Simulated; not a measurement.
Net moment from PBE minus that from r²SCAN (μB/atom), each on its own relaxed cell (plane waves, PAW; no spin–orbit coupling, no Hubbard U), by class (classes overlap):

| class | phases | mean | median | mean absolute | 10th percentile | 90th percentile | share above zero (%) |
|---|---|---|---|---|---|---|---|
| intermetallics | 30 | -0.11 | -0.07 | 0.11 | -0.19 | -0.02 | 3 |
| magnetic crystals | 67 | -0.13 | -0.06 | 0.13 | -0.33 | 0.00 | 15 |
| crystals with elements from indium on | 13 | -0.05 | -0.06 | 0.07 | -0.10 | 0.00 | 15 |
| all crystals | 67 | -0.13 | -0.06 | 0.13 | -0.33 | 0.00 | 15 |

Some cases that may be named, with their rank among the 67 from the lowest: V, diamond -1.25 μB/atom (rank 1); Ti, diamond -0.49 μB/atom (rank 3); Ni, diamond -0.04 μB/atom (rank 40); AlNi3, Cu3Au type -0.04 μB/atom (rank 42); CrO2, rutile 0.00 μB/atom (rank 58); MnCuAs, P4/nmm (Mn on 2c, Cu on 2b, As on 2c) 0.00 μB/atom (rank 65). Ranks 58 to 65 are all zero to the digits shown, so their order and most of the share above zero are numerical noise. In an antiferromagnet such as MnCuAs the net moment vanishes with either functional, whatever the site moments do.

The phases are those computed here, hypothetical ones such as diamond-type V, Ti and Ni among them, not a balanced benchmark, and neither functional is the truth. Pairs that end in unlike spin orders or unlike minima (c/a over 6 % apart, 30 % for weakly bound crystals), magnets with 4f shells, solids of gases and phases set aside for tests are left out.

All 67 phases carry moments, in the orders computed and without U.

Spin orders computed, not proven ground states: V, diamond with PBE ferromagnetic; V, diamond with r²SCAN ferromagnetic; Ti, diamond with PBE ferromagnetic; Ti, diamond with r²SCAN ferromagnetic; Ni, diamond with PBE ferromagnetic; Ni, diamond with r²SCAN ferromagnetic; AlNi3, Cu3Au type with PBE ferromagnetic; AlNi3, Cu3Au type with r²SCAN ferromagnetic; CrO2, rutile with PBE ferromagnetic; CrO2, rutile with r²SCAN ferromagnetic; MnCuAs, P4/nmm (Mn on 2c, Cu on 2b, As on 2c) with PBE antiferromagnetic; MnCuAs, P4/nmm (Mn on 2c, Cu on 2b, As on 2c) with r²SCAN antiferromagnetic. Typed or built starts, not in the databases checked: V, diamond; Ti, diamond; Ni, diamond. Not the usual ambient phase: V, diamond; Ti, diamond; Ni, diamond. Standing as an ambient phase not checked: MnCuAs, P4/nmm (Mn on 2c, Cu on 2b, As on 2c). All cells were relaxed under the symmetry of their starts (and spin orders); stability against distortions was not tested throughout. Cells of antiferromagnets are given as chemical subcells. No Hubbard U is applied. Spin–orbit coupling is left out wherever it is not named.

Potentials: the later of the program's two PAW sets.

The program is a plane-wave DFT code.
